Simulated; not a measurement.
CuAsPbO4:
```cif
data_As2Cu2O8Pb2
_chemical_formula_sum 'Cu2 As2 Pb2 O8'
_space_group_name_H-M_alt 'P-1'
_space_group_IT_number 2
_space_group_name_Hall '-P 1'
_cell_length_a 4.86589
_cell_length_b 5.84479
_cell_length_c 7.99590
_cell_angle_alpha 78.246
_cell_angle_beta 75.013
_cell_angle_gamma 84.073
loop_
_atom_site_label
_atom_site_type_symbol
_atom_site_symmetry_multiplicity
_atom_site_Wyckoff_symbol
_atom_site_fract_x
_atom_site_fract_y
_atom_site_fract_z
_atom_site_occupancy
Cu1 Cu 2 i 0.62316 0.19100 0.00555 1
As1 As 2 i 0.42342 0.20074 0.68514 1
Pb1 Pb 2 i 0.06442 0.29178 0.32023 1
O1 O 2 i 0.76446 0.03351 0.19143 1
O2 O 2 i 0.22508 0.37283 0.56024 1
O3 O 2 i 0.50881 0.63273 0.17882 1
O4 O 2 i 0.72987 0.09411 0.56314 1
```

Relaxed at zero pressure with r²SCAN (plane waves, PAW).

Task: The volume is raised by 6 % and shape and atoms relax at that volume. What pressure results, and how do the axes share the change?

Result: -0.8 GPa; a 0.4 %, b 0.7 %, c 4.4 %; the energy rises by 3 meV/atom.

Task: The gap sampled on the k-mesh is 2.23 eV before. And after?

Result: 2.14 eV.

Task: Give the new structure.

Result: 
Space group P-1 (No. 2); a = 4.888 Å, b = 5.884 Å, c = 8.351 Å, α = 75.94°, β = 78.31°, γ = 83.62°

| atom | site | symmetry | x | y | z |
|---|---|---|---|---|---|
| Cu | 2i | 1 | 0.6114 | 0.1930 | 0.0046 |
| As | 2i | 1 | 0.4424 | 0.1909 | 0.6786 |
| Pb | 2i | 1 | 0.0444 | 0.3020 | 0.3311 |
| O | 2i | 1 | 0.7239 | 0.0521 | 0.2040 |
| O | 2i | 1 | 0.2299 | 0.3666 | 0.5580 |
| O | 2i | 1 | 0.4830 | 0.6441 | 0.1954 |
| O | 2i | 1 | 0.7368 | 0.0935 | 0.5615 |

The phase is kept; no other phase was compared at this pressure.

The workflow started from a Materials Project entry (that database holds measured and hypothetical structures alike); the Crystallography Open Database copy checked does not list it. Entries of such low symmetry are often ordered models of mixed-site phases. Its standing as an ambient phase is unchecked. The cell was relaxed with r²SCAN under the symmetry of its start; its stability against distortions is not shown here. The run is not spin-polarised. No Hubbard U is applied. Spin–orbit coupling is left out wherever it is not named.

Potentials: the later of the program's two PAW sets.
